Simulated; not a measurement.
# Sn$_{2}$SeS (P2_1/m) at 3 levels of theory

One geometry, relaxed with PBE; plane waves with PAW potentials, scalar-relativistic. No spin polarisation. Gaps are the least over mesh and band path; pressure is positive in compression.

```xyz
8
Lattice="4.5503 0.0000 0.0131 0.0000 4.1118 0.0000 0.0288 0.0000 11.5618" Properties=species:S:1:pos:R:3 pbc="T T T"
Sn    1.6429    1.0279    7.0973
Sn    4.0706    3.0838   10.0894
Sn    0.5084    1.0279    1.4855
Sn    2.9361    3.0838    4.4776
Se    2.4001    3.0838    1.7409
Se    2.1789    1.0279    9.8339
S     0.0931    1.0279    4.1141
S     4.4859    3.0838    7.4608
```

```csv
level,cutoff (eV),k mesh,gap (eV),pressure (GPa)
PBE,420,6×8×4,0.71,0.0
r2SCAN,500,6×8×4,0.93,-1.2
PBEsol,420,6×8×4,0.66,-2.7
```

The cell holds layers, chains or molecules and no dispersion correction was added, so their binding is poorly described.

The structure comes from a generated guess; another structure or a mixture of phases may lie lower.

Cost: 4 of the runs behind this (inputs of 8 atoms) took 3.9 to 6.3 min of wall time each, on one thread of Intel Xeon Platinum 8488C (Sapphire Rapids). The hosts were shared, and the program was a development build.
